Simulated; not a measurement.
Is this Ta2GaNi3 structure stable?

It was relaxed at this level from a Materials Project cell.

All numbers below come from DFT PBE, scalar-relativistic, plane waves, PAW. Plane waves to 420 eV, a 12×12×6 mesh through Γ for the 12-atom cell and 0.10 eV Gaussian smearing; collinear spin.

```cif
data_structure
_symmetry_space_group_name_H-M 'P 1'
_symmetry_Int_Tables_number 1
_cell_length_a 4.9117
_cell_length_b 4.9117
_cell_length_c 7.7608
_cell_angle_alpha 90.000
_cell_angle_beta 90.000
_cell_angle_gamma 120.000
_cell_volume 162.14
loop_
_atom_site_label
_atom_site_type_symbol
_atom_site_fract_x
_atom_site_fract_y
_atom_site_fract_z
_atom_site_occupancy
Ta1 Ta 0.66667 0.33333 0.94338 1
Ta2 Ta 0.33333 0.66667 0.05662 1
Ta3 Ta 0.33333 0.66667 0.44338 1
Ta4 Ta 0.66667 0.33333 0.55662 1
Ga1 Ga 0.00000 0.00000 0.00000 1
Ga2 Ga 0.00000 0.00000 0.50000 1
Ni1 Ni 0.17182 0.34363 0.75000 1
Ni2 Ni 0.65637 0.82818 0.75000 1
Ni3 Ni 0.17182 0.82818 0.75000 1
Ni4 Ni 0.82818 0.65637 0.25000 1
Ni5 Ni 0.34363 0.17182 0.25000 1
Ni6 Ni 0.82818 0.17182 0.25000 1
```

The zero of energy is the elements' standard structures at the same level; no fitted shifts are applied.

Question: These tests were run: energy against the elements; phonons at Γ. What do they show?

Answer:

```tsv
test	result
energy against the elements	−0.32 eV/atom
phonons at Γ	lowest optical mode 48 cm⁻¹
```

It fails none of these tests. Competing phases weren't compared here. Phonons away from Γ weren't computed.

These runs have no spin–orbit coupling, which can matter for Ta. The run for the phonons used a 12×12×6 k mesh and Fermi–Dirac smearing of 0.15 eV.

Wall-clock times, where recorded: PBE single point (12 atoms), 7.4 s; PBE cell relaxation (12 atoms), 1.8 min; PBE phonon run, 28 min. They ran on 4 threads of AMD EPYC 9R45 (Zen 5). Launch command: `dft run input.yaml --threads 4 --pin off --max-ram 8192MiB --backend cpu --events-out ev --progress --plain --runs-dir out`. Each time covers all that its run computed. The hosts were shared, and the program was a development build.
